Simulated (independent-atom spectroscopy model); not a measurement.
**X-ray reflectivity of ZnSe / MgO / La / ZnO / GaN**

Model calculation of the specular X-ray reflectivity by Parratt recursion with Névot-Croce roughness and Henke factors; no beam divergence or background; θ is the grazing angle of incidence, not 2θ. Photon energy 8047.8 eV; layers from the top.

| layer | density (g/cm³) | thickness (nm) | roughness of its top (nm) |
| --- | --- | --- | --- |
| ZnSe | 4.76 | 16.1 | 0.86 |
| MgO | 3.51 | 2.72 | 0.28 |
| La | 5.84 | 32.3 | 0.46 |
| ZnO | 5.16 | 15.7 | 0.32 |
| GaN | 6.15 | substrate | 0.16 |

| θ (°) | log₁₀ R |
| --- | --- |
| 0.06 | -0.01 |
| 0.07 | -0.01 |
| 0.08 | -0.01 |
| 0.09 | -0.01 |
| 0.1 | -0.01 |
| 0.11 | -0.01 |
| 0.12 | -0.01 |
| 0.13 | -0.01 |
| 0.14 | -0.01 |
| 0.15 | -0.02 |
| 0.16 | -0.02 |
| 0.17 | -0.02 |
| 0.18 | -0.02 |
| 0.19 | -0.02 |
| 0.2 | -0.03 |
| 0.21 | -0.03 |
| 0.22 | -0.03 |
| 0.23 | -0.04 |
| 0.24 | -0.04 |
| 0.25 | -0.05 |
| 0.26 | -0.06 |
| 0.27 | -0.07 |
| 0.28 | -0.09 |
| 0.29 | -0.14 |
| 0.3 | -0.24 |
| 0.31 | -0.48 |
| 0.32 | -0.97 |
| 0.33 | -1.34 |
| 0.34 | -1.23 |
| 0.35 | -1.15 |
| 0.36 | -1.05 |
| 0.37 | -1.06 |
| 0.38 | -1.13 |
| 0.39 | -1.19 |
| 0.4 | -1.26 |
| 0.41 | -1.42 |
| 0.42 | -1.66 |
| 0.43 | -1.86 |
| 0.44 | -1.91 |
| 0.45 | -1.98 |

The reflectivity stays below one half from 0.31° on. Away from its ends the grid shows 1 minimum deeper than 0.02 in log₁₀ R, and log₁₀ R is -2.0 at 0.45°.
